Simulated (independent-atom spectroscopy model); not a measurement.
Angle-resolved photoemission from 9.1 nm Hf on Si

Model calculation of the angle-resolved photoelectron peak ratio of a uniform film on a substrate, with effective attenuation lengths from TPP-2M inelastic mean free paths (nominal band gaps) corrected for elastic scattering by the single-scattering albedo, Dirac-Hartree-Slater cross sections, magic-angle geometry in the dipole approximation. Angles are from the surface normal. Film Hf (12.15 g/cm³) on Si (2.33 g/cm³), photon energy 5414.7 eV, peaks Hf 3d5/2 (film) and Si 1s (substrate).

Attenuation lengths: 4.83 nm for the film peak in the film, 4.62 nm for the substrate peak in the film and 6.42 nm in the substrate.

The ratio is R = R∞·[1 − exp(−d/(L_f cos θ))]/exp(−d/(L_s cos θ)), with L_f and L_s the first two lengths and R∞ = 1.988 the ratio of the bulk signals, which holds the third.

```
emission angle (°)  film/substrate ratio
                 0                  12.1
                10                  12.5
                20                  14.0
                30                  17.1
                40                  23.7
                45                  29.9
                50                  40.2
                55                  59.1
```
